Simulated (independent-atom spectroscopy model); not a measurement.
**Angle-resolved photoemission from 3.9 nm V on Al₂O₃**

Calculated: angle-resolved photoelectron peak ratio of a uniform film on a substrate, with effective attenuation lengths from TPP-2M inelastic mean free paths (nominal band gaps) corrected for elastic scattering by the single-scattering albedo, Dirac-Hartree-Slater cross sections, magic-angle geometry in the dipole approximation. Angles are from the surface normal. Film V (5.61 g/cm³) on Al₂O₃ (3.95 g/cm³), photon energy 5414.7 eV, peaks V 2s (film) and Al 1s (substrate).

Attenuation lengths: 6.25 nm for the film peak in the film, 5.16 nm for the substrate peak in the film and 6.94 nm in the substrate.

The ratio is R = R∞·[1 − exp(−d/(L_f cos θ))]/exp(−d/(L_s cos θ)), with L_f and L_s the first two lengths and R∞ = 0.6115 the ratio of the bulk signals, which holds the third.

```csv
emission angle (°),film/substrate ratio
0,0.605
10,0.619
20,0.664
30,0.752
40,0.914
45,1.04
50,1.23
55,1.52
```
